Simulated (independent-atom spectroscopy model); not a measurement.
## Photoelectron survey of TbPb₃

Material: TbPb₃, density 11.647 g/cm³ (from a cell in the Crystallography Open Database). Peak areas are calculated for a homogeneous solid (computed cross sections, dipole angular factors, TPP-2M paths, tabulated binding energies of the elements, no chemical shifts). The TPP-2M gap parameter is set to 0, which shortens the paths if the solid is an insulator. At this photon energy non-dipole terms are ignored and TPP-2M is extrapolated. Listed are full shells bound by more than 14 eV, with kinetic energy above 150 eV and area above 1 % of the strongest (a doublet is listed only if both partners pass the cuts on binding and kinetic energy, and then whole if its stronger partner passes 1 %); Auger lines and the 2s levels of N, O and F are left out, and shallow levels are bands in real solids.

Conditions: photon energy 9251.7 eV, 60° between source and analyser.

```
binding energy (eV)  assignment  relative intensity
               18.1    Pb 5d5/2                 2.6
               20.7    Pb 5d3/2                 2.1
               83.3    Pb 5p3/2                 6.1
              106.4    Pb 5p1/2                 3.7
              136.9    Pb 4f7/2                 2.4
              141.7    Pb 4f5/2                 2.0
              147.0       Pb 5s                 3.7
              150.5       Tb 4d                 3.0
              284.1    Tb 4p3/2                 4.4
              322.4    Tb 4p1/2                 2.6
              396.0       Tb 4s                 2.9
              412.2    Pb 4d5/2                21.1
              434.3    Pb 4d3/2                16.4
              643.5    Pb 4p3/2                31.2
              761.9    Pb 4p1/2                18.0
              891.8       Pb 4s                15.4
             1241.1    Tb 3d5/2                 8.1
             1276.9    Tb 3d3/2                 6.0
             1611.0    Tb 3p3/2                18.0
             1768.0    Tb 3p1/2                10.4
             1968.0       Tb 3s                10.1
             2484.0    Pb 3d5/2                82.6
             2586.0    Pb 3d3/2                63.1
             3066.0    Pb 3p3/2               100.0
             3554.0    Pb 3p1/2                52.4
             3851.0       Pb 3s                37.9
             7514.0    Tb 2p3/2                34.2
             8252.0    Tb 2p1/2                13.3
             8708.0       Tb 2s                 5.4
```
